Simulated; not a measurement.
A decomposition energy, worked out: BiAs4Se

Method: DFT PBE, scalar-relativistic, plane waves, PAW. Settings: cutoff 420 eV, Γ-centred meshes spaced at most about 0.3 Å⁻¹, and about 0.25 Å⁻¹ or finer for metals (2π included), Gaussian smearing. No spin polarisation.

Energies over the elements count from the elements' standard structures at the same level, with no fitted energy shifts.

These are static total energies at zero pressure. No dispersion correction is applied, so the spacing and binding between layers, chains or molecules are poorly described (Bi2Se3 R-3m). Spin–orbit coupling, which can matter for Bi, is left out. In BiAs4Se F-43m an odd number of electrons in the primitive cell allows no gap without spin; a larger cell or a magnetic state could open one. The reference forms of As and Se are held partly by dispersion forces, which this level lacks.

A trial structure of BiAs4Se (reached from: TbDyAl4 type (F-43m); relaxed: space group F-43m (No. 216), a = 8.247 Å) has a formation energy of 0.423 eV/atom. It holds As–As units of three or more atoms (shortest 2.56 Å). At its composition the lowest mixture among the elements and 12 reference phases computed alike (others may be missing) consists of these:

```csv
phase,source,ΔE_f (eV/atom)
Bi (solid),element,0.000
As (solid),element,-0.001
Bi2Se3 (R-3m),Materials Project,-0.392
```

The lowest database cell of As (-0.001) lies slightly below the reference, hence the non-zero entry.

Question: Write the balanced decomposition and find its energy per atom, per formula unit and per mole of formula units.

Answer: Balancing Bi, As and Se gives 3 BiAs4Se → Bi + 12 As + Bi2Se3. The left side holds 18 atoms, and the products take 1/18 (Bi), 12/18 (As) and 5/18 (Bi2Se3) of them. The mixture therefore lies at 1/18 × (0.000) + 12/18 × (-0.001) + 5/18 × (-0.392) = -0.110 eV/atom. The reaction energy is -0.110 − (0.423) = -0.533 eV/atom. Times 6 atoms that is -3.198 eV per BiAs4Se, and times 96.485 it is -309 kJ per mole of BiAs4Se. Decomposition is downhill, so the trial structure is unstable against this mixture.
